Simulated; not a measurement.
Geometry optimisation: input, command and trajectory.

```yaml
crystal:
  lattice:
    - [3.1152045784, 0.0, 0.0]
    - [0.0, 3.1152045784, 0.0]
    - [0.0, 0.0, 7.8624027536]
  atoms:
    - { symbol: Ga, position: [0.5, 0.0, 0.9154464532] }
    - { symbol: Ga, position: [0.0, 0.5, 0.0845535468] }
    - { symbol: Si, position: [0.0, 0.5, 0.4153083419] }
    - { symbol: Si, position: [0.5, 0.0, 0.5846916581] }
    - { symbol: Re, position: [0.0, 0.5, 0.7314387703] }
    - { symbol: Re, position: [0.5, 0.0, 0.2685612297] }
basis:
  ecutwfc: 420
kpoints:
  mp_grid: { grid: [12, 12, 6] }
hamiltonian:
  xc: pbesol
scf:
  occupations: { method: gaussian, width: 0.01 }
output:
  forces: true
  stress: true
  eigenvalues: true
relax:
  adjacent_minimum: "off"
  f_tol: 0.01
  max_steps: 30
  cell: { stress_tol: 0.1, fix: [volume] }
```

```bash
dft run input.yaml --threads 1 --pin off --max-ram 2560MiB --backend cpu --events-out ev --progress --plain --runs-dir out
```

Computed with DFT PBEsol, scalar-relativistic, plane waves, PAW.

The volume is held at 0.94 times that of the relaxed cell.

Of 4 frames 3 are shown, positions in Å and forces in eV/Å; the SCF threshold varies from step to step. Steps run on the plane waves of an earlier cell, with a Pulay correction in the pressure. The basis is chosen afresh for the last frame, the zero of the energies, and at times for earlier ones too; energy and pressure can step there, also at an unchanged geometry. Where two frames share a geometry here, they differ by under 2 meV/atom and 0.3 GPa.

```xyz
6
Lattice="3.1152 0.0000 0.0000 0.0000 3.1152 0.0000 0.0000 0.0000 7.8624" Properties=species:S:1:pos:R:3:forces:R:3 pbc="T T T" step=1 free_energy_over_end_meV_per_atom=0.36 pressure_GPa=16.02
Ga    1.5576    0.0000    7.1976    0.0000    0.0000    0.0905
Ga    0.0000    1.5576    0.6648    0.0000    0.0000   -0.0905
Si    0.0000    1.5576    3.2653    0.0000    0.0000    0.0967
Si    1.5576    0.0000    4.5971    0.0000    0.0000   -0.0967
Re    0.0000    1.5576    5.7509    0.0000    0.0000    0.1929
Re    1.5576    0.0000    2.1115    0.0000    0.0000   -0.1929
6
Lattice="3.1136 0.0000 0.0000 0.0000 3.1136 0.0000 0.0000 0.0000 7.8704" Properties=species:S:1:pos:R:3:forces:R:3 pbc="T T T" step=2 free_energy_over_end_meV_per_atom=0.07 pressure_GPa=15.64
Ga    1.5568    0.0000    7.2099    0.0000    0.0000    0.0176
Ga    0.0000    1.5568    0.6605    0.0000    0.0000   -0.0176
Si    0.0000    1.5568    3.2713    0.0000    0.0000   -0.0258
Si    1.5568    0.0000    4.5991    0.0000    0.0000    0.0258
Re    0.0000    1.5568    5.7667    0.0000    0.0000   -0.0950
Re    1.5568    0.0000    2.1037    0.0000    0.0000    0.0950
6
Lattice="3.1147 0.0000 0.0000 0.0000 3.1147 0.0000 0.0000 0.0000 7.8647" Properties=species:S:1:pos:R:3:forces:R:3 pbc="T T T" step=4 free_energy_over_end_meV_per_atom=0.00 pressure_GPa=15.73
Ga    1.5574    0.0000    7.2056    0.0000    0.0000    0.0018
Ga    0.0000    1.5574    0.6592    0.0000    0.0000   -0.0018
Si    0.0000    1.5574    3.2680    0.0000    0.0000    0.0036
Si    1.5574    0.0000    4.5967    0.0000    0.0000   -0.0036
Re    0.0000    1.5574    5.7599    0.0000    0.0000   -0.0025
Re    1.5574    0.0000    2.1048    0.0000    0.0000    0.0025
```


Spin–orbit coupling is left out, which can shift energies with elements as heavy as these.

Time and hardware: a run of the PBEsol fixed-volume relaxation behind this (6 atoms in its input) took 78 s (wall time) on one thread of Arm Neoverse V1, with a peak memory of 0.54 GiB. The host was shared with other jobs. The program was a development build.
